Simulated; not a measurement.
TiB2 in space group P6/mmm (No. 191; Ti on 1a, B on 2d), a = 3.0169 Å, b = 3.0169 Å, c = 3.1857 Å, α = 90.00°, β = 90.00°, γ = 120.00°.

Relaxed with PBEsol.

Q: Decompose the optical modes at the zone centre into irreducible representations, and say which are infrared and Raman allowed.

A: Point group 6/mmm: Γ_opt = A2u + B1g + E1u + E2g. Infrared: A2u, E1u. Raman: E2g.

Q: Assign frequencies (DFPT, DFT-PBEsol with PAW potentials).

A: E1u 527, A2u 529, B1g 563, E2g 907 cm⁻¹.

Subscripts of B labels follow the axes of the standard setting.

Symmetry was held in the PBEsol relaxation. The run is not spin-polarised. As this level gives no gap, phonon frequencies hold no LO–TO term and depend on the k-mesh and smearing (Fermi–Dirac, 0.1 eV here).

Potentials: the earlier of the program's two PAW sets. The files were generated under PBE; for other functionals the program regenerates the frozen cores, and for LDA and PBEsol the local potential too.
